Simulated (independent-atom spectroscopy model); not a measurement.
**X-ray reflectivity of Sc / CaF₂ / LiNbO₃ / Pd / SiO₂**

Model calculation of the specular X-ray reflectivity by Parratt recursion with Névot-Croce roughness and Henke factors; no beam divergence or background; θ is the grazing angle of incidence, not 2θ. Photon energy 8047.8 eV; layers from the top.

```tsv
layer	density (g/cm³)	thickness (nm)	roughness of its top (nm)
Sc	2.56	46.4	0.54
CaF₂	3.07	9.67	0.61
LiNbO₃	4.38	43	0.56
Pd	11.42	30	0.82
SiO₂	2.2	substrate	0.67
```

(θ (°), log₁₀ R): (0.060, -0.02), (0.070, -0.02), (0.080, -0.02), (0.090, -0.03), (0.100, -0.03), (0.110, -0.04), (0.120, -0.04), (0.130, -0.05), (0.140, -0.05), (0.150, -0.06), (0.160, -0.07), (0.170, -0.07), (0.180, -0.09), (0.190, -0.10), (0.200, -0.12), (0.210, -0.16), (0.220, -0.23), (0.230, -0.43), (0.240, -0.73), (0.250, -0.48), (0.260, -0.76), (0.270, -2.16), (0.280, -0.63), (0.290, -0.65), (0.300, -1.97), (0.310, -1.67), (0.320, -0.97), (0.330, -0.85), (0.340, -1.82), (0.350, -0.80), (0.360, -1.01), (0.370, -1.04), (0.380, -0.69), (0.390, -0.88), (0.400, -1.08), (0.410, -0.75), (0.420, -0.86), (0.430, -0.99), (0.440, -0.76), (0.450, -0.83), (0.460, -1.30), (0.470, -1.32), (0.480, -1.23), (0.490, -1.43), (0.500, -1.49), (0.510, -1.23), (0.520, -1.36), (0.530, -2.12), (0.540, -2.92), (0.550, -2.11), (0.560, -1.81), (0.570, -1.97), (0.580, -1.82), (0.590, -1.53), (0.600, -1.71), (0.610, -2.58), (0.620, -2.68), (0.630, -2.54), (0.640, -2.58), (0.650, -2.69)

The reflectivity stays below one half from 0.23° on. Away from its ends the grid shows 12 minima deeper than 0.02 in log₁₀ R, and log₁₀ R is -2.7 at 0.65°. Above the critical angle this step would barely resolve the fastest fringes.
